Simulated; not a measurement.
SiS2:
Space group I-42d (No. 122); a = 5.652 Å, b = 5.652 Å, c = 8.716 Å, α = 90.00°, β = 90.00°, γ = 90.00°

| atom | site | symmetry | x | y | z |
|---|---|---|---|---|---|
| Si | 4a | -4.. | 0.0000 | 0.0000 | 0.0000 |
| S | 8d | .2. | 0.2500 | 0.2864 | 0.3750 |
(The calculation used a cell of 6 atoms; values per cell refer to that cell.)

Relaxed at zero pressure with PBE in a plane-wave PAW code.

### Question
The volume is raised by 9 % and shape and atoms relax at that volume. What pressure results, and how do the axes share the change?

### Answer
-1.7 GPa; a 4.1 %, b 4.1 %, c 0.6 %; the energy rises by 12 meV/atom.

### Question
Give the new structure.

### Answer

Space group I-42d (No. 122); a = b = 5.884 Å, c = 8.769 Å, α = β = γ = 90.00°

```json
[
 {"atom": "Si", "site": "4a", "symmetry": "-4..", "x": "0.0000", "y": "0.0000", "z": "0.0000"},
 {"atom": "S", "site": "8d", "symmetry": ".2.", "x": "0.2500", "y": "0.3038", "z": "0.3750"}
]
```

The phase is kept; no other phase was compared at this pressure.

The workflow started from a Materials Project entry (that database holds measured and hypothetical structures alike); the Crystallography Open Database files this formula in space group No. 122, but the cells were not matched. Whether it is the stable phase at ambient conditions was not checked. The cell was relaxed with PBE under the symmetry of its start; whether a distortion lowers the energy is not shown.

Potentials: the later of the program's two PAW sets.
